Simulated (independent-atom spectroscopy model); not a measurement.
Ion backscattering of TbMgGa

Material: TbMgGa, density 6.23 g/cm³ (from a DFT-relaxed cell). Calculated for a thin film: kinematic factor at the mean atomic weight, Rutherford cross section in the laboratory frame with L'Ecuyer screening, area = atoms × cross section. Energy loss, isotope splitting and nuclear resonances are left out, resolution is ideal, and atoms about as light as the ion give no peak.

Input settings:

```yaml
task: "rbs"
elements: ["Tb", "Mg", "Ga"]
counts: [1, 1, 1]
density: 6.23   # g/cm^3
ion: "He"
ion_energy: 1.5   # MeV
scattering_angle: 120   # deg
```

Conditions: 1.5 MeV ⁴He ions, scattering angle 120°.

| energy (keV) | assignment | relative intensity | kinematic factor | cross section (b/sr) |
| --- | --- | --- | --- | --- |
| 911 | Mg | 3.4 | 0.6070 | 0.571 |
| 1262 | Ga | 22.9 | 0.8416 | 3.90 |
| 1391 | Tb | 100.0 | 0.9272 | 17.0 |

**Question.** How do the shares of the listed intensity compare with the atomic fractions?

**Answer.** Tb: 79.2 % of the intensity, 33.3 % of the atoms; Ga: 18.2 % of the intensity, 33.3 % of the atoms; Mg: 2.7 % of the intensity, 33.3 % of the atoms. The Rutherford cross section grows roughly as Z².
